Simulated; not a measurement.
# How far is this HfH₃ from the hull?

Level of theory: DFT PBE, scalar-relativistic, plane waves, PAW. Settings: cutoff 420 eV, Γ-centred meshes spaced at most about 0.3 Å⁻¹, and about 0.25 Å⁻¹ or finer for metals (2π included), Gaussian smearing. No spin polarisation.

Energies over the elements count from the elements' standard structures at the same level (H₂ as a molecule), with no fitted energy shifts.

Temperature and zero-point effects are left out. Spin–orbit coupling, which can matter for Hf, is left out. With hydrogen, zero-point motion can shift formation energies by some tens of meV/atom.

The competitors are the elements and 2 reference phases of this chemical system (from databases or known types: HfH2, HfH3), relaxed at the same level; other known phases may be missing.

The candidate was reached from: random cell.

```cif
data_structure
_symmetry_space_group_name_H-M 'R3m:H'
_symmetry_Int_Tables_number 160
_cell_length_a 3.9248
_cell_length_b 3.9248
_cell_length_c 7.1350
_cell_angle_alpha 90.000
_cell_angle_beta 90.000
_cell_angle_gamma 120.000
_cell_volume 95.18
loop_
_atom_site_label
_atom_site_type_symbol
_atom_site_symmetry_multiplicity
_atom_site_Wyckoff_symbol
_atom_site_fract_x
_atom_site_fract_y
_atom_site_fract_z
_atom_site_occupancy
Hf1 Hf 3 a 0.33333 0.66667 0.22546 1
H1 H 9 b 0.50379 0.49621 0.45089 1
```

The lowest competing mixture at this composition:

```csv
phase,space group,source,share of atoms,ΔE_f (eV/atom)
H₂ gas,-,element,0.2500,0.000
HfH2,I4/mmm (No. 139),COD,0.7500,-0.473
```

Problem. What are the hull's energy here, the candidate's formation energy and its margin?

Solution. The hull lies at -0.355 eV/atom, the weighted sum of the last column. The candidate has -0.178 eV/atom, which is 177 meV/atom above it. The candidate matches no cell in the subsets of the Crystallography Open Database and the Materials Project at hand. At finite temperature the entropy of the gas favours decomposition further.
